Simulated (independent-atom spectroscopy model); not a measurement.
## AlCuBr₄: electron backscattering and penetration

Material: AlCuBr₄, density 3.91 g/cm³ (from a cell in the Crystallography Open Database). Monte Carlo simulation with 6000 electron tracks, free-atom Dirac elastic cross sections and the Joy-Luo stopping power; no straggling, secondaries or channelling.

Beam tilt 60° from the normal.

```
beam (keV)  backscatter coefficient  mean exit energy / beam energy  depth holding 99 % of tracks (nm)  median deposition depth (nm)  radius holding 90 % of exits (nm)
         2                     0.49                            0.74                                 60                            13                                 36
         7                     0.53                            0.77                                390                            97                                240
        25                     0.53                            0.79                               3100                           850                               1900
```

Run: 0.87 s of CPU time on 1 thread of Intel(R) Xeon(R) Processor @ 2.60GHz (shared host), peak memory 0.87 GiB.
